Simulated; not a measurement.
Input and command of a plane-wave DFT calculation:

```yaml
crystal:
  lattice:
    - [3.8933843744, 0.0, 0.0]
    - [-1.9466921872, 3.3717697749, 0.0]
    - [0.0, 0.0, 4.2038203378]
  atoms:
    - { symbol: Mg, position: [0.3333333333, 0.6666666667, 0.5] }
    - { symbol: Mg, position: [0.6666666667, 0.3333333333, 0.5] }
    - { symbol: Zn, position: [0.0, 0.0, 0.0] }
basis:
  ecutwfc: 420
kpoints:
  mp_grid: { grid: [6, 6, 4] }
hamiltonian:
  xc: pbe
scf:
  occupations: { method: gaussian, width: 0.1 }
  lower_state_search: "off"
output:
  forces: true
  stress: true
  eigenvalues: true
```

```bash
dft run input.yaml --threads 1 --pin off --max-ram 2560MiB --backend cpu --events-out ev --progress --plain --runs-dir out
```

Processor: Arm Neoverse V2, 1 thread, on a host shared with other jobs.

Question: How long does it run, and how much memory does it take?

Answer: About 1.2 s on 1 thread of Arm Neoverse V2, with other jobs on the host, peak memory 0.29 GiB. It solves 20 bands at 21 k points (the mesh reduced by the symmetry that the task leaves, which can be less than the crystal's) with about 1107 plane waves, in 7 SCF iterations.
